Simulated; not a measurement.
# Property card for Te$_{2}$W

Te2W:
```
CELL_PARAMETERS angstrom
      3.55929     0.00000     0.00000
     -1.77965     3.08244     0.00000
      0.00000     0.00000    15.42197
ATOMIC_POSITIONS crystal
  Te 0.33333 0.66667 0.86763
  Te 0.66667 0.33333 0.13237
  Te 0.66667 0.33333 0.36763
  Te 0.33333 0.66667 0.63237
  W  0.33333 0.66667 0.25000
  W  0.66667 0.33333 0.75000
```

Space group P6_3/mmc (No. 194); conventional cell a = b = 3.559 Å, c = 15.422 Å, α = β = 90.00°, γ = 120.00°.

Method: the unnamed program at the PBE level (PAW). Geometry: relaxed at this level of theory. Other levels are named where they apply.

Cell and energy:

```yaml
volume_per_atom: 28.20 Å³
density: 8.62 g/cm³
Formation energy from the elements (no fitted shifts): -0.070 eV/atom
```

Electronic structure:

```yaml
band_gap: 1.00 eV (smallest direct gap 1.01 eV)
valence_band_maximum: at K
conduction_band_minimum: on the K–Γ line, 43 % of the way from K (6 equivalent valleys)
electron_effective_mass: 0.37, 0.59, 0.67 mₑ (principal values)
hole_effective_mass: 0.40, 0.40, 2.0 mₑ (principal values)
```

The first step of the workflow began from a Materials Project structure, measured or hypothetical; the Crystallography Open Database copy checked does not list it. COD files the formula under space group No. 31. Whether it is the stable phase at ambient conditions was not checked. The cell was relaxed with PBE under the symmetry of its start; its stability against distortions is not shown here. No spin polarisation was allowed. A crystal of weakly bound layers computed without a dispersion correction: the cell and the soft elastic constants depend strongly on that. The references are the lowest solids computed at this level, not always the standard phases. Spin–orbit coupling is left out wherever it is not named.

Potentials: the later of the program's two PAW sets.
